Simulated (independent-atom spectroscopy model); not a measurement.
k-ratios are calculated against notional pure-element standards by Monte Carlo with 8000 tracks; absorption is included, secondary fluorescence is not, and H to Be give no line.

Question: At 20 keV and take-off angle 40° a compound of density 16.742 g/cm³ gives the k-ratios La Lα 0.112, Pt Mα 0.815. It holds only these elements. What is its simplest formula?

Answer: The composition follows by iterating the matrix correction: LaPt₅, with mass fractions La 12.5 %, Pt 87.5 %. The matrix corrections, mass fraction over k-ratio, are La 1.11, Pt 1.07; the escaping fractions of the generated X-rays are La 0.77, Pt 0.62.

Run: 0.76 s of CPU time on 1 thread of Intel(R) Xeon(R) Processor @ 2.60GHz (shared host), peak memory 0.87 GiB. The time includes the standards where they had not yet been cached.
